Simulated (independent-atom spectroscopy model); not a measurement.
**X-ray reflectivity of TiN / SiC**

Calculated: specular X-ray reflectivity by Parratt recursion with Névot-Croce roughness and Henke factors; no beam divergence or background; θ is the grazing angle of incidence, not 2θ. Photon energy 17479.3 eV; layers from the top.

```
layer  density (g/cm³)  thickness (nm)  roughness of its top (nm)
  TiN             4.95               3                       0.61
  SiC             3.21       substrate                       0.52
```

| θ (°) | log₁₀ R |
| --- | --- |
| 0.1 | -0.01 |
| 0.15 | -1.00 |
| 0.2 | -1.56 |
| 0.25 | -1.94 |
| 0.3 | -2.26 |
| 0.35 | -2.57 |
| 0.4 | -2.89 |
| 0.45 | -3.21 |
| 0.5 | -3.56 |
| 0.55 | -3.94 |
| 0.6 | -4.36 |
| 0.65 | -4.79 |
| 0.7 | -5.12 |
| 0.75 | -5.25 |
| 0.8 | -5.28 |
| 0.85 | -5.33 |
| 0.9 | -5.41 |
| 0.95 | -5.55 |
| 1 | -5.73 |
| 1.05 | -5.96 |
| 1.1 | -6.23 |
| 1.15 | -6.55 |
| 1.2 | -6.95 |
| 1.25 | -7.43 |
| 1.3 | -8.08 |

The reflectivity stays below one half from 0.15° on. Away from its ends the grid shows no minima deeper than 0.02 in log₁₀ R, and log₁₀ R is -8.1 at 1.3°.
